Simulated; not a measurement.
Monolayer PtSe$_{2}$ (puckered pentagonal (PdSe2)-type, P2_1/c in the vacuum cell, 6 atoms) under equal strain ε along x and y, atoms relaxed, DFT-PBE with PAW potentials. Strained cells keep size and symmetry, so buckling is not allowed; words on stability below refer to the unstrained layer.

```json
[
 {"ε (%)": "-4", "tension xx (N/m)": "-1.97"},
 {"ε (%)": "-2", "tension xx (N/m)": "?"},
 {"ε (%)": "0", "tension xx (N/m)": "0.00"},
 {"ε (%)": "2", "tension xx (N/m)": "1.04"},
 {"ε (%)": "4", "tension xx (N/m)": "2.11"}
]
```

Question: Fit the shown tensions and predict the withheld one.

Answer: A parabola gives σ = 0.00 + 51.0ε + (43)ε² N/m, whose slope estimates C11 + C12. At ε = -0.02 that is -1.00 N/m. The run itself gave -1.01 N/m.

The layer was typed in or built on a layer type; whether it exists free-standing was not checked. Symmetry was held in the PBE relaxation; whether a distortion lowers the energy is not shown. The run is not spin-polarised. Spin–orbit coupling is left out wherever it is not named.

Potentials: the later of the program's two PAW sets.
